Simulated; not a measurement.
# How far is this Ge3Pd from the hull?

Level of theory: DFT PBE, scalar-relativistic, plane waves, PAW. All cells share a 420 eV cutoff and Γ-centred k meshes spaced at most about 0.3 Å⁻¹ (about 0.25 or finer for metals, 2π included). No spin polarisation.

Energies over the elements count from the elements' standard structures at the same level, with no fitted energy shifts.

Temperature and zero-point effects are left out.

The competitors are the elements and 5 reference phases of this chemical system (from databases or known types: Ge8Pd21, GePd, GePd2, GePd3, GePd5), relaxed at the same level; other known phases may be missing.

The candidate was reached from: random cell.

Space group P-62m (No. 189). a = 5.486 Å, b = 5.486 Å, c = 2.865 Å, α = 90.00°, β = 90.00°, γ = 120.00°
```json
{"atom": "Ge", "site": "3g", "symmetry": "m2m", "x": "0.4003", "y": "0.0000", "z": "0.5000"}
{"atom": "Pd", "site": "1a", "symmetry": "-62m", "x": "0.0000", "y": "0.0000", "z": "0.0000"}
```

Question: Is it stable, and against what?

Answer: Not stable. Its formation energy is 0.031 eV/atom. The lowest competing mixture at this composition is this:

| phase | space group | source | share of atoms | ΔE_f (eV/atom) |
| --- | --- | --- | --- | --- |
| Ge | - | element | 0.5000 | -0.0032 |
| GePd | Pnma (No. 62) | Materials Project | 0.5000 | -0.456 |

The lowest database cell of Ge (-0.0032) lies slightly below the reference, hence the non-zero entry.

The mixture lies at -0.230 eV/atom, and the candidate lies 0.26 eV/atom above it. The candidate matches no cell in the subsets of the Crystallography Open Database and the Materials Project at hand. The margin is far too high for a likely synthesis.
